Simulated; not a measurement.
TaAs (NbAs type, space group I4_1md)

```xyz
4
Lattice="-1.7315 1.7315 5.8665 1.7315 -1.7315 5.8665 1.7315 1.7315 -5.8665" Properties=species:S:1:pos:R:3 pbc="T T T"
Ta     0.0000     0.0000    11.7227
Ta     0.0000     1.7315     2.9229
As     0.0000     0.0000     4.8913
As     1.7315     0.0000     1.9580
```

In this cell atom 2 (Ta, nearest neighbour As at 2.622 Å; its periodic images, 3.46 Å or more away, move with it) is moved by s along Cartesian z, unit vector (0.000, 0.000, 1.000); all other atoms and the cell stay fixed.

Computed with PBE (plane waves to 420 eV, PAW, scalar-relativistic). k mesh 15×15×15 (Γ-centred), Fermi-Dirac smearing 0.05 eV. The energy includes the smearing's −TS. With partly filled bands, energies and forces of such displacements shift with the k mesh and the smearing. At this level the bands of TaAs touch or barely overlap. Spin-orbit coupling is left out, though Ta is heavy. TaAs is run without spin polarisation. TaAs was relaxed with its symmetry unable to fall. ΔE is measured from the undisplaced structure. The last digit holds for this mesh only.

```csv
s (Å),ΔE (meV/cell)
-0.260,430.1
-0.208,284.3
-0.156,164.9
-0.104,75.4
-0.052,19.4
0.000,0.0
0.052,20.3
0.104,82.8
0.156,189.5
0.208,341.8
0.260,withheld
```

### Question
Fit a polynomial form (powers 2, 3, 4) to the given rows and predict ΔE at s = 0.260.

### Answer
Least squares on the 10 given rows: ΔE = (7326)·s² + (3193)·s³ + (-1992)·s⁴, in meV/cell with s in Å; root-mean-square residual 0.14 meV/cell. At 0.260 the fit gives 542.3 meV/cell; the calculation gives 541.5 meV/cell, so the extrapolation is off by 0.8 (+0.1 %). The quadratic term alone would give 495.2 meV/cell.

(For displaced atoms, the force is minus the slope of the energy, and its curvature is a force constant, which sets phonon frequencies.)
